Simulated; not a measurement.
With the unnamed program at the LDA level (PAW), ZrSeS in the trigonal phase (P3m1; Zr on 1a, Se on 1c, S on 1b) relaxes to a = 3.647 Å, c = 5.816 Å. Zr has 6 nearest neighbours from 2.53 Å (octahedral); Se has 3 nearest neighbours from 2.66 Å (trigonal pyramidal); S has 3 nearest neighbours from 2.53 Å (trigonal pyramidal). Its formation energy from the elements is -1.48 eV/atom, with no fitted shifts.

It is gapped at this level: 0.25 eV (indirect). The valence maximum lies at Γ and the conduction minimum at L (3 equivalent valleys). The electron mass is 0.23, 0.52, 2.7 mₑ (principal values).

An equation-of-state fit gives a bulk modulus of 321 kbar. The relaxed-ion elastic constants in GPa are C11 = 129, C12 = 26.8, C13 = 8.9, C14 = -2.8, C33 = 48.2, C44 = 13.1. The elastic constants imply a Debye temperature near 273 K. Perturbation theory gives ε∞ = 16.7 (xx = yy), 8.66 (zz). Letting the ions move raises it to ε0 = 61.7 (xx = yy), 9.52 (zz). Born charges are Zr +5.60, Se -2.68, S -2.92 e. The phonon dispersion is stable (no imaginary branch). Without the LO–TO term the highest mode at Γ lies at 38.5 meV.

The first step of the workflow began from a Materials Project structure, measured or hypothetical; the Crystallography Open Database copy checked does not list it. With Se and S taken as one species the cell has the higher symmetry P-3m1, so it may be an ordered model of a mixed-site phase. Whether it is the stable phase at ambient conditions was not checked. The LDA relaxation kept the symmetry of its start. No spin polarisation was allowed. A crystal of weakly bound layers computed without a dispersion correction: the cell and the soft elastic constants depend strongly on that. The references are the lowest solids computed at this level, not always the standard phases. Scalar-relativistic: spin–orbit coupling is off unless named, which matters more the heavier the elements.

Potentials: the later of the program's two PAW sets.
